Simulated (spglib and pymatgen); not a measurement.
```
CELL_PARAMETERS angstrom
     -2.86657     5.29006     2.77871
      2.86657    -5.29006     2.77871
      2.86657     5.29006    -2.77871
ATOMIC_POSITIONS crystal
  Be 0.25000 0.25000 0.00000
  Be 0.75000 0.75000 0.00000
  Br 0.11339 0.20952 0.32291
  Br 0.88661 0.79048 0.67709
  Br 0.38661 0.70952 0.09613
  Br 0.61339 0.29048 0.90387
```

Q: Convert this structure to an XYZ file.

A: 
```xyz
6
Lattice="-2.8666 5.2901 2.7787 2.8666 -5.2901 2.7787 2.8666 5.2901 -2.7787" Properties=species:S:1:pos:R:3 pbc="T T T"
Be     0.0000     0.0000     1.3894
Be     0.0000     0.0000     4.1681
Br     1.2012     1.1997     0.0000
Br     1.6654     4.0904     2.7787
Br     1.2012    -1.1997     2.7787
Br     1.6654     6.4897     0.0000
```

The structure is the DFT-relaxed one (GGA, GGA+U or r2SCAN) of Materials Project entry mp-30139. (spglib and pymatgen; tolerance 0.01 Å.)
